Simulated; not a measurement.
HfGe2N4:
```yaml
crystal:
  lattice:
    - [3.16488, 0.00000, 0.00000]
    - [-1.58244, 2.74087, 0.00000]
    - [0.00000, 0.00000, 41.00000]
  atoms:
    - { symbol: N, position: [0.33333, 0.66667, 0.41154] }
    - { symbol: Ge, position: [0.66667, 0.33333, 0.42561] }
    - { symbol: N, position: [0.66667, 0.33333, 0.47141] }
    - { symbol: Hf, position: [0.00000, 0.00000, 0.50000] }
    - { symbol: N, position: [0.33333, 0.66667, 0.52859] }
    - { symbol: Ge, position: [0.33333, 0.66667, 0.57439] }
    - { symbol: N, position: [0.66667, 0.33333, 0.58846] }
```
The layer is periodic in x and y and isolated along z.

Relaxed with PBE.

### Question
All from DFT-PBE with PAW potentials, unless another level is named. Give the hole effective mass, in the valley at Γ.

### Answer
band 1: 0.94 mₑ; band 2: 0.26 mₑ.

### Question
What about the electron effective mass, in the valley at Γ?

### Answer
0.20 mₑ.

### Question
What about the band gap?

### Answer
1.18 eV (direct).

### Question
Next, the ionisation potential (Kohn–Sham)?

### Answer
6.34 eV.

Space group P-3m1 (MA2Z4 (octahedral core, outer Z over the far inner Z)-type). The layer was typed in or built on a layer type; whether it exists free-standing was not checked. The cell was relaxed with PBE under the symmetry of its start; whether a distortion lowers the energy is not shown. No spin polarisation was allowed. Spin–orbit coupling is left out wherever it is not named.

Potentials: the later of the program's two PAW sets.
